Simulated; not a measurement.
A: hypothetical BeTe (rock salt), a = 5.3701 Å, b = 5.3701 Å, c = 5.3701 Å, α = 90.00°, β = 90.00°, γ = 90.00°
B: hypothetical BiB (zinc blende), a = b = c = 5.491 Å, α = β = γ = 90.00°
C: ZrO2 (fluorite), a = 5.0893 Å, b = 5.0893 Å, c = 5.0893 Å, α = 90.00°, β = 90.00°, γ = 90.00°
D: W (bcc, W type), a = 3.169 Å, b = 3.169 Å, c = 3.169 Å, α = 90.00°, β = 90.00°, γ = 90.00°
E: LiH (rock salt), a = b = c = 4.005 Å, α = β = γ = 90.00°

Scan: energy against volume (even scaling of the relaxed cell, symmetry kept). One method and one kind of scan serve all of them; meshes and ranges differ. All were relaxed with their symmetry unable to fall. BeTe was placed on the rocksalt prototype; in this space group it isn't among the measured cells at hand, so it is a hypothetical phase, unless it forms under other conditions; the measured ambient cells at hand have space group No. 216. BiB was placed on the zincblende prototype; in this space group it isn't among the measured cells at hand, so it is a hypothetical phase, unless it forms under other conditions. Spin-orbit coupling is left out. This is a high-temperature form of ZrO2. W is run without spin polarisation. ZrO2 is run without spin polarisation.

Put the candidates in order of bulk modulus (fitted), lowest first, for r2SCAN (plane waves to 500 eV, PAW, scalar-relativistic).

E (36.2 GPa), A (67.8 GPa), B (79.5 GPa), C (257 GPa), D (319 GPa)

(Under strain, the slope of the energy per volume gives the stress and its curvature an elastic modulus.)
